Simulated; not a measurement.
Ga (space group P2_1/m)

```
Ga
1.0
    2.77331     0.00000     0.00000
    0.00000     3.28277     0.00000
   -1.37949     0.00000     3.94195
Ga
2
Cartesian
  2.07931   0.82069   0.90908
 -0.68549   2.46208   3.03288
```

This relaxed cell (volume V₀) is scaled evenly in all directions, its shape held. The atoms relax within the cell's symmetry.

All values below come from PBEsol (plane waves to 420 eV, PAW, scalar-relativistic). k mesh 18×14×12 (Γ-centred), Fermi-Dirac smearing 0.05 eV. The energy includes the smearing's −TS. Stress and pressure are positive under compression. With the shape held, the modulus is that of even scaling; a crystal free to change shape is softer. Ga was relaxed with its symmetry unable to fall. This structure of Ga comes from the Materials Project and wasn't matched to a measured cell, so whether it has been observed is unchecked. The zero of ΔE is the relaxed starting cell. The last digit holds for this mesh only.

```tsv
V (Å³/atom)	ΔE (meV/atom)
15.073	124.4
15.791	63.7
16.508	25.9
17.226	5.9
17.944	0.0
18.662	5.1
19.380	withheld
20.097	39.1
20.815	64.6
```

Question: Fit a third-order Birch-Murnaghan form (E₀, V₀, B₀, B₀′ free) to the given rows and predict ΔE at V = 19.380.

Answer: Least squares on the 8 given rows: ΔE = E₀ + (9V₀B₀/16)·y²·[2 + (B₀′ − 4)y], y = (V₀/V)^(2/3) − 1, with V₀ = 17.943 Å³/atom, B₀ = 60.90 GPa (160.2 GPa = 1 eV/Å³; the term in eV is multiplied by 1000), B₀′ = 5.10, E₀ = 0.03 meV/atom; root-mean-square residual 0.04 meV/atom. At 19.380 the fit gives 18.7 meV/atom; the calculation gives 18.7 meV/atom, the same to the digits shown. For the pressure the fit gives -3.9 GPa against the computed -3.9 GPa.

(Under strain, the slope of the energy per volume gives the stress and its curvature an elastic modulus.)
